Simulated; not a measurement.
A generated cell, not matched to a known phase here, of Cd₃Se₂O: Immm (No. 71), oI12; a = 3.7733 Å, b = 5.4404 Å, c = 11.7568 Å, α = 90.00°, β = 90.00°, γ = 90.00°; Se 4i (0.000, 0.000, 0.330); O 2a (0.000, 0.000, 0.000); Cd 4j (0.500, 0.000, 0.132); Cd 2d (0.000, 0.500, 0.000). These are PBE (plane waves to 420 eV, PAW, scalar-relativistic) values and carry that method's errors. Element references, the lowest calculated here: Cd (P6₃/mmc), Se (P3₁21), O (C2/m, ferromagnetic, forced by one molecule a cell; α-O2 is antiferromagnetic); gases are represented by their molecular solids.

What formation energy of this Immm form of Cd3Se2O from the elements does PBE give?

-0.56 eV/atom.

How does this cell stand against the other phases calculated?

It lies 0.20 eV/atom above their hull: Cd3Se2O → CdO + 2 CdSe (CdSe F-43m, CdO Fm-3m) releases that much. A lower structure of this composition may exist.

This is the hull of the energies calculated here, no anion corrections; phases that were not calculated are missing from it. Values are rounded to 0.01 eV/atom. Not shown to be the ambient phase of their composition (a lower form may be missing, and a cell relaxed within its start's symmetry can be a saddle point): Cd3Se2O (Immm). The compounds carry no spin polarisation.
